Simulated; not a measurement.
Input:

Input:
```yaml
crystal:
  lattice:
    - [3.2458080271, 0.0, 0.0]
    - [0.0, 3.2458080271, 0.0]
    - [0.0, 0.0, 6.8852482841]
  atoms:
    - { symbol: Nb, position: [0.0, 0.5, 0.7006232322] }
    - { symbol: Nb, position: [0.5, 0.0, 0.2993767678] }
    - { symbol: Si, position: [0.0, 0.0, 0.0] }
    - { symbol: Si, position: [0.5, 0.5, 0.0] }
    - { symbol: O, position: [0.5, 0.0, 0.6091304555] }
    - { symbol: O, position: [0.0, 0.5, 0.3908695445] }
kpoints:
  mp_grid: { grid: [13, 13, 6] }
basis: { xc_grid: 2 }
hamiltonian:
  xc: pbesol
  pseudopotentials: { paw: { folder: ./paw }, kind: paw }
scf:
  occupations: { method: gaussian, width: 0.05 }
relax:
  f_tol: 0.002
  max_steps: 60
  cell: { stress_tol: 0.015 }
output: { eigenvalues: true }
```

Output (shortened):

```
Pseudopotential: Nb, paw, valence charge 13
Pseudopotential: Si, paw, valence charge 4
Pseudopotential: O, paw, valence charge 6
Functional definition: PBEsol
Crystal: 6 atoms, lattice volume = 72.538 Å³
Basis set: ecut = 420 eV, 1431 PW (Γ), exchange–correlation on 48×48×96 points (8 copies of the dense FFT grid, shifted against one another)
Bands: 29, of which v1, the nominal top of the filled ones, is band 23 counted from 1 (22 counted from 0)
Symmetry: 16 space group operations
Space group: P4/nmm (ITA 129), of the structure as read, at distance tolerance 4.2e-5 Å
k-points: 112 of 1014
SCF 1 converged in 9 iterations: F = -11357.583066 eV  dr2 = 2.14e-8
relax step   1: F+E_penalty+E_count = -11357.58306584 eV  Δ(F+E_penalty+E_count) = +0.000e0 eV  max|allowed force component| = 7.138e-2 eV/Å  Δτ_max = 0.0000 Å  P = +0.011 GPa  Ω = 72.538 Å³  (9 SCF iters, dr2 threshold 1.00e-7 eV, accepted)
Crystal: 6 atoms, lattice volume = 72.458 Å³
SCF 2 converged in 6 iterations: F = -11357.583453 eV  dr2 = 7.96e-9
relax step   2: F+E_penalty+E_count = -11357.58345283 eV  Δ(F+E_penalty+E_count) = -3.870e-4 eV  max|allowed force component| = 6.315e-2 eV/Å  Δτ_max = 0.0110 Å  P = +0.032 GPa  Ω = 72.458 Å³  energy of the carried Pulay correction = +1.055e-4 eV  (6 SCF …
Crystal: 6 atoms, lattice volume = 72.494 Å³
SCF 3 converged in 6 iterations: F = -11357.583721 eV  dr2 = 4.80e-9
relax step   3: F+E_penalty+E_count = -11357.58372071 eV  Δ(F+E_penalty+E_count) = -2.679e-4 eV  max|allowed force component| = 1.238e-2 eV/Å  Δτ_max = 0.0038 Å  P = -0.012 GPa  Ω = 72.494 Å³  energy of the carried Pulay correction = +5.798e-5 eV  (6 SCF …
Crystal: 6 atoms, lattice volume = 72.488 Å³
SCF 4 converged in 6 iterations: F = -11357.583741 eV  dr2 = 7.80e-11
relax step   4: F+E_penalty+E_count = -11357.58374074 eV  Δ(F+E_penalty+E_count) = -2.003e-5 eV  max|allowed force component| = 4.593e-3 eV/Å  Δτ_max = 0.0004 Å  P = -0.002 GPa  Ω = 72.488 Å³  energy of the carried Pulay correction = +6.548e-5 eV  (6 SCF …
Crystal: 6 atoms, lattice volume = 72.485 Å³
SCF 5 converged in 6 iterations: F = -11357.583748 eV  dr2 = 1.54e-11
relax step   5: F+E_penalty+E_count = -11357.58374791 eV  Δ(F+E_penalty+E_count) = -7.173e-6 eV  max|allowed force component| = 2.664e-4 eV/Å  Δτ_max = 0.0003 Å  P = -0.004 GPa  Ω = 72.485 Å³  energy of the carried Pulay correction = +6.982e-5 eV  (6 SCF …
Crystal: 6 atoms, lattice volume = 72.485 Å³
SCF 6 converged in 9 iterations: F = -11357.583685 eV  dr2 = 2.33e-17
relax step   6: F+E_penalty+E_count = -11357.58368456 eV  Δ(F+E_penalty+E_count) = +6.336e-5 eV  max|allowed force component| = 2.696e-4 eV/Å  Δτ_max = 0.0000 Å  P = -0.006 GPa  Ω = 72.485 Å³  stress off target by 8.37e-3 GPa  SCF on the basis re-selected at …
SCF converged after 9 iterations
Stability not checked: this state was not tested for a lower state beside it, because too few of the mixer's solves of this state at the end of the SCF gave a …
Free energy (F): -11357.583685 eV
Harris-Foulkes:  -11357.583685 eV  (|F-HF|=3.64e-12)
Internal energy: -11357.577607 eV  (E = F + TS)
E sigma→0 (E₀):  -11357.580646 eV
Entropy (-TS):   -0.006078 eV (-1.013 meV/atom)
Fermi energy:    15.801470 eV
--- Per-component energies (eV) ---
  E_band       = -101.016909
  E_kinetic    = 1169.289928
  E_local      = -2384.208082  (includes V_loc(G=0)·N_el)
  E_nonlocal   = 344.443341
  E_hartree    = 888.449346
  E_xc         = -586.885884
  E_vxc        = -682.993524  (∫ρ·V_xc dr)
  E_paw        = -7360.725058  (= ΣΔE_a)
  E_vpaw       = -324.448973  (= ΣTr[D̂ρ^β])
  E_aug_tail   = 0.001710  (compensation charges beyond the density's cutoff)
  E_ewald      = -3428.454023
  E_core_change = 0.511116  (= ΣΔE_core)
  E_smearing   = -0.006078  (= −TS)
  E_closure    = 0.000000  (closes the sum)
  Σ components = -11357.583685   (vs F -11357.583685, Δ=0.00e0)
--- Forces (eV/Å), atoms counted from 1 ---
  atom   1  Nb     0.00000000     0.00000000     0.00026959
  atom   2  Nb     0.00000000     0.00000000    -0.00026959
  atom   3  Si     0.00000000     0.00000000     0.00000000
  atom   4  Si     0.00000000     0.00000000     0.00000000
  atom   5  O      0.00000000     0.00000000     0.00002316
  atom   6  O      0.00000000     0.00000000    -0.00002316
  max |Σ_I F_I| component: 0.00e0 eV/Å
--- Stress (GPa, compression-positive) ---
       -0.008374       0.000000       0.000000
        0.000000      -0.008374       0.000000
        0.000000       0.000000      -0.000471
  P = ⅓ Tr σ = -0.0057 GPa (-0.057 kbar)
--- Band table (eV; the first three rows and the last of 112) ---
  k-point 0: bands = ["-40.2092", "-40.1927", "-16.4875", "-16.2680", "-16.1995", "-16.1995", "-16.1622", "-16.1622", "-4.5155", "-3.7617", "2.2069", "8.6101", "8.6834", "9.8542", "9.8542", "11.6277", "11.6277", "11.8268", "12.5680", "12.5680", "12.6853", …
  k-point 1: bands = ["-40.2091", "-40.1928", "-16.4834", "-16.2725", "-16.1993", "-16.1993", "-16.1624", "-16.1624", "-4.5079", "-3.7624", "2.1616", "8.4563", "9.0676", "9.8596", "9.8596", "11.6228", "11.6228", "11.8734", "12.5550", "12.5550", "12.6131", …
  k-point 2: bands = ["-40.2089", "-40.1930", "-16.4746", "-16.2819", "-16.1988", "-16.1988", "-16.1629", "-16.1629", "-4.4926", "-3.7640", "2.0739", "8.3669", "9.8052", "9.8704", "9.8704", "11.6128", "11.6128", "11.8736", "12.0061", "12.4307", "12.5300", …
  k-point 111: bands = ["-40.1524", "-40.1522", "-16.4817", "-16.4796", "-16.4277", "-16.4242", "-16.2947", "-16.2916", "-3.9143", "-3.9041", "7.0569", "7.7376", "7.9436", "8.2400", "8.3182", "8.6436", "10.7625", "10.8101", "11.0324", "11.0992", "12.5532", …
--- Relaxed structure (5 steps of the walk, 5 accepted, 1 SCFs on fresh bases) ---
  F+E_penalty+E_count = -11357.58368456 eV   max|allowed force component| = 2.696e-4 eV/Å   (the final SCF, on the basis selected at the relaxed cell)
  cell:  # Å, volume = 72.4851 Å³
    - [3.245733548756158, 0.0, 0.0]
    - [0.0, 3.245733548756158, 0.0]
    - [0.0, 0.0, 6.8805495797132465]
  atoms:
    - { symbol: Nb, position: [0.0, 0.49999999999999994, 0.7002884360714294] }
    - { symbol: Nb, position: [0.49999999999999994, 0.0, 0.2997115639285707] }
    - { symbol: Si, position: [0.0, 0.0, 0.0] }
    - { symbol: Si, position: [0.49999999999999994, 0.49999999999999994, 0.0] }
    - { symbol: O, position: [0.49999999999999994, 0.0, 0.6102297135325635] }
    - { symbol: O, position: [0.0, 0.49999999999999994, 0.38977028646743633] }
```

Cost: roughly 2.7 core-minutes on shared cores.

The start of the workflow was typed in or built on a structure type; neither database checked (COD, Materials Project) lists it. Its standing as an ambient phase is unchecked. Symmetry was held in the PBEsol relaxation; its stability against distortions is not shown here. No spin polarisation was allowed. Spin–orbit coupling is left out wherever it is not named.

Potentials: the earlier of the program's two PAW sets. The files were generated under PBE; for other functionals the program regenerates the frozen cores, and for LDA and PBEsol the local potential too.

The program is a plane-wave DFT code.
